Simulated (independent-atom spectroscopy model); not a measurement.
**Data sheet for Ga₃Pt₂ from an independent-atom model**

Density 12.482 g/cm³ (from a cell in the Crystallography Open Database); formula mass 599 g/mol; mass fractions Ga 34.9 %, Pt 65.1 %.

**Electron-excited X-ray lines.** Calculated thin-foil intensities (RBEB ionisation, xraylib yields and rates) for an ideal detector. Only a fixed set of main lines is modelled (Kα, Kβ; from Sc Lℓ, Lη, Lα, Lβ1-4,6,15, Lγ1-3; from Gd Mα and Mβ, which are rough), and Siegbahn partners within 80 eV are merged at their weighted mean. Lines under 0.5 % are left out.

Conditions: 200 keV beam, spectrum up to 20 keV.

| energy (keV) | assignment | relative intensity |
| --- | --- | --- |
| 0.957 | Ga Lℓ | 4.8 |
| 0.984 | Ga Lη | 2.0 |
| 1.098 | Ga Lα1,2 | 91.6 |
| 1.125 | Ga Lβ1 | 41.7 |
| 1.193 | Ga Lβ3,4 | 5.2 |
| 2.050 | Pt Mα1,2 | 100.0 |
| 2.127 | Pt Mβ | 46.6 |
| 8.266 | Pt Lℓ | 3.2 |
| 9.243 | Ga Kα1,2 | 84.4 |
| 9.362 | Pt Lα2 | 6.6 |
| 9.443 | Pt Lα1 | 57.8 |
| 9.975 | Pt Lη | 0.64 |
| 10.263 | Ga Kβ1,3 | 11.9 |
| 10.840 | Pt Lβ6 | 0.78 |
| 10.854 | Pt Lβ4 | 3.0 |
| 11.071 | Pt Lβ1 | 23.6 |
| 11.235 | Pt Lβ3 | 3.6 |
| 11.248 | Pt Lβ2,15 | 11.9 |
| 12.942 | Pt Lγ1 | 4.6 |
| 13.273 | Pt Lγ2 | 0.77 |
| 13.361 | Pt Lγ3 | 0.97 |

**Core-loss edges.** Simulated for a thin specimen: atoms × partial cross section (first Born approximation, Dirac-Hartree-Slater continuum), single scattering, no white lines or giant resonances. Listed are K, p, d and f edges from 35 to 3200 eV; where a pair is split by more than 0.35 of the window only the lower edge is given, and overlap of windows is ignored.

Conditions: 200 keV beam, collection semi-angle 10 mrad, window 100 eV.

| edge (eV) | assignment | relative intensity | cross section (b) |
| --- | --- | --- | --- |
| 52 | Pt O2,3 | 100.0 | 80200 |
| 71 | Pt N6,7 | 38.2 | 30700 |
| 100 | Ga M2,3 | 24.6 | 13200 |
| 315 | Pt N4,5 | 2.7 | 2150 |
| 519 | Pt N3 | 0.85 | 684 |
| 1116 | Ga L2,3 | 1.3 | 709 |
| 2122 | Pt M5 | 0.13 | 103 |
| 2645 | Pt M3 | 0.026 | 21.2 |

**Photoelectron survey.** Peak areas are calculated for a homogeneous solid (computed cross sections, dipole angular factors, TPP-2M paths, tabulated binding energies of the elements, no chemical shifts). The TPP-2M gap parameter is set to 0, which shortens the paths if the solid is an insulator. Listed are full shells bound by more than 14 eV, with kinetic energy above 150 eV and area above 1 % of the strongest (a doublet is listed only if both partners pass the cuts on binding and kinetic energy, and then whole if its stronger partner passes 1 %); Auger lines and the 2s levels of N, O and F are left out, and shallow levels are bands in real solids.

Conditions: photon energy 1253.6 eV, 54.7° between source and analyser.

| binding energy (eV) | assignment | relative intensity |
| --- | --- | --- |
| 18.7 | Ga 3d | 20.8 |
| 51.7 | Pt 5p3/2 | 9.5 |
| 65.3 | Pt 5p1/2 | 3.9 |
| 71.2 | Pt 4f7/2 | 100.0 |
| 74.5 | Pt 4f5/2 | 78.2 |
| 100.0 | Ga 3p3/2 | 32.1 |
| 101.7 | Pt 5s | 4.1 |
| 103.5 | Ga 3p1/2 | 16.6 |
| 159.5 | Ga 3s | 15.3 |
| 314.6 | Pt 4d5/2 | 88.6 |
| 331.6 | Pt 4d3/2 | 59.2 |
| 519.4 | Pt 4p3/2 | 36.4 |
| 609.1 | Pt 4p1/2 | 11.4 |
| 725.4 | Pt 4s | 9.5 |

**Electron mean free paths.** Calculated: TPP-2M for λ, Dirac partial waves of free atoms for elastic scattering, and the effective attenuation length L = λ(1 − 0.738 ω), ω being the single-scattering albedo. The TPP-2M gap parameter is set to 0, which shortens the paths if the solid is an insulator. Both formulas are extrapolated above 2 keV.

TPP-2M valence count per formula unit: 29; free-electron plasmon energy 22.4 eV.

```
energy (eV)  inelastic λ (nm)  elastic (nm)  transport (nm)  albedo  attenuation length (nm)
        175             0.556         0.314            1.18   0.321                    0.424
        300             0.730         0.409            1.42   0.339                    0.547
        500              1.00         0.549            1.85   0.351                    0.743
        700              1.26         0.658            2.38   0.347                    0.940
       1000              1.63         0.788            3.29   0.332                     1.23
       3210              4.02          1.45            13.0   0.237                     3.32
       5000              5.76          1.86            23.6   0.196                     4.93
       8000              8.50          2.47            46.3   0.155                     7.53
```
